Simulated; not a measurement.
InGa₃O₃ and its competing phases

Method: DFT PBE, scalar-relativistic, plane waves, PAW. All cells share a 420 eV cutoff and Γ-centred k meshes spaced about 0.3 Å⁻¹ or finer (0.25 for metals, 2π included). No spin polarisation.

Energies over the elements count from the elements' standard structures at the same level (O₂ as a molecule), with no fitted energy shifts.

Temperature and zero-point effects are left out. Weakly bound directions are ill-defined at this level, which has no dispersion term (InGa3O3 P3m1).

The competitors are the elements and 7 reference phases of this chemical system (from databases or known types: Ga2O, Ga2O3, In2O3, In3Ga, InGa, InGaO3, InO2), relaxed at the same level; other known phases may be missing.

The candidate was reached from: a cell proposed by chemical analogy.

```cif
data_structure
_symmetry_space_group_name_H-M 'P 1'
_symmetry_Int_Tables_number 1
_cell_length_a 3.0813
_cell_length_b 3.0813
_cell_length_c 14.3393
_cell_angle_alpha 90.000
_cell_angle_beta 90.000
_cell_angle_gamma 120.000
_cell_volume 117.90
loop_
_atom_site_label
_atom_site_type_symbol
_atom_site_fract_x
_atom_site_fract_y
_atom_site_fract_z
_atom_site_occupancy
In1 In 0.33333 0.66667 0.79651 1
Ga1 Ga 0.33333 0.66667 0.28744 1
Ga2 Ga 0.00000 0.00000 0.60226 1
Ga3 Ga 0.66667 0.33333 0.07322 1
O1 O 0.00000 0.00000 0.33344 1
O2 O 0.33333 0.66667 0.15953 1
O3 O 0.00000 0.00000 0.01760 1
```

Problem. Where does it stand against these competitors?

Solution. Not stable. Its formation energy is -1.166 eV/atom. The lowest competing mixture at this composition is this:

```
phase    space group             source  share of atoms  ΔE_f (eV/atom)
   In              -            element          0.1429         -0.0017
   Ga              -            element          0.1429         -0.0013
Ga2O3  C2/m (No. 12)  Materials Project          0.7143          -1.823
```

The lowest database cells of In (-0.0017) and Ga (-0.0013) lie slightly below the reference, hence the non-zero entries.

The mixture lies at -1.303 eV/atom, and the candidate lies 137 meV/atom above it. It is metastable at best. Phonons aren't part of this comparison.
